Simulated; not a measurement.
CoP$_{3}$ in space group Im-3 (No. 204; Co on 8c, P on 24g) under volume change, plane-wave PAW r²SCAN, shape and atoms relaxed at each volume.

| V (Å³/atom) | E − E(relaxed) (meV/atom) | P (GPa) |
|---|---|---|
| 12.934 | 67.4 | 18.41 |
| 13.360 | 28.2 | 11.22 |
| 13.786 | 6.7 | 5.14 |
| 14.213 | 0.0 | 0.00 |
| 14.639 | 5.9 | -4.34 |
| 15.065 | 22.5 | -8.01 |
| 15.492 | 48.0 | -11.09 |

Problem. What does a third-order Birch–Murnaghan fit give for V₀, B₀ and B′?

Solution. V₀ = 14.21 Å³/atom, B₀ = 157 GPa, B′ = 4.6.

The first step of the workflow began from a Materials Project structure, measured or hypothetical; the Crystallography Open Database files this formula in space group No. 204, but the cells were not matched. Whether it is the stable phase at ambient conditions was not checked. The cell was relaxed with r²SCAN under the symmetry of its start; whether a distortion lowers the energy is not shown. No spin polarisation was allowed.

Potentials: the later of the program's two PAW sets.
